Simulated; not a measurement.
CeSi$_{3}$Os:
```cif
data_CeOsSi3
_chemical_formula_sum 'Ce1 Si3 Os1'
_space_group_name_H-M_alt 'P 1'
_space_group_IT_number 1
_cell_length_a 5.81350
_cell_length_b 5.81350
_cell_length_c 5.81350
_cell_angle_alpha 137.536
_cell_angle_beta 137.536
_cell_angle_gamma 61.614
loop_
_space_group_symop_operation_xyz
  'x, y, z'
loop_
_atom_site_label
_atom_site_type_symbol
_atom_site_fract_x
_atom_site_fract_y
_atom_site_fract_z
_atom_site_occupancy
Ce1 Ce 0.99678 0.99678 0.00000 1
Si1 Si 0.42358 0.42358 0.00000 1
Si2 Si 0.26546 0.76546 0.50000 1
Si3 Si 0.76546 0.26546 0.50000 1
Os1 Os 0.65772 0.65772 0.00000 1
```
The run started spin-polarised and ended ferromagnetic, with a net moment of 0.67 μB per cell in magnitude.

Relaxed with r²SCAN.

Task: Which orbitals make up the states near the Fermi level at the r²SCAN level (PAW)?

Result: Within 0.5 eV of the Fermi level: Ce 4f 57 %, Si 3p 16 %, Os 5d 12 %, Ce 5d 8 %. Projections are on Löwdin-orthogonalised atomic valence shells; empty p or d shells of many metals are not among them.

Task: Tabulate the density of states.

Result: States/eV per cell of 5 atoms, in 0.25 eV bins, energy from the Fermi level.

```csv
E (eV),total,Ce 4f,Si 3p,Os 5d
-7.85,1.06,0.00,0.22,0.11
-7.60,1.06,0.01,0.22,0.12
-7.35,1.45,0.01,0.29,0.20
-7.10,1.79,0.01,0.34,0.29
-6.85,1.60,0.01,0.27,0.31
-6.60,1.05,0.01,0.18,0.20
-6.35,0.70,0.01,0.18,0.12
-6.10,0.36,0.00,0.23,0.04
-5.85,0.48,0.00,0.28,0.07
-5.60,0.77,0.01,0.43,0.15
-5.35,1.20,0.01,0.68,0.28
-5.10,1.93,0.01,1.13,0.48
-4.85,3.69,0.02,1.91,1.14
-4.60,4.09,0.02,1.94,1.39
-4.35,3.81,0.02,1.66,1.56
-4.10,2.97,0.02,1.27,1.21
-3.85,3.79,0.03,1.66,1.47
-3.60,3.21,0.02,1.17,1.50
-3.35,2.37,0.02,0.87,1.13
-3.10,1.76,0.02,0.67,0.82
-2.85,2.45,0.03,0.92,1.14
-2.60,4.21,0.05,1.25,2.07
-2.35,6.27,0.09,1.54,3.35
-2.10,4.13,0.08,1.25,1.92
-1.85,3.40,0.09,1.26,1.38
-1.60,3.77,0.14,1.34,1.49
-1.35,2.64,0.14,0.85,0.92
-1.10,3.91,0.28,1.24,1.19
-0.85,2.62,0.24,0.81,0.77
-0.60,2.23,0.41,0.59,0.57
-0.35,2.94,1.11,0.63,0.56
-0.10,3.16,1.74,0.56,0.35
0.15,2.91,1.73,0.45,0.33
0.40,4.22,3.12,0.38,0.26
0.65,8.29,6.66,0.48,0.43
0.90,7.61,5.96,0.56,0.41
1.15,21.60,19.69,0.48,0.45
1.40,7.99,6.50,0.38,0.26
1.65,5.14,3.45,0.52,0.30
1.90,2.62,1.19,0.47,0.21
2.15,2.67,0.93,0.55,0.25
2.40,2.36,0.50,0.51,0.25
```

Space group I4mm. The workflow started from a Materials Project entry (that database holds measured and hypothetical structures alike); the Crystallography Open Database copy checked does not list it. Its standing as an ambient phase is unchecked. Symmetry was held in the r²SCAN relaxation; whether a distortion lowers the energy is not shown. Magnetic state: ferromagnetic, the only order run, not a proven ground state. The 4f shell is in the valence, and the state reached may lie above the lowest one. Other orbital occupations within this spin state were not tried. No Hubbard U is applied. Spin–orbit coupling is left out wherever it is not named.

Potentials: the later of the program's two PAW sets.
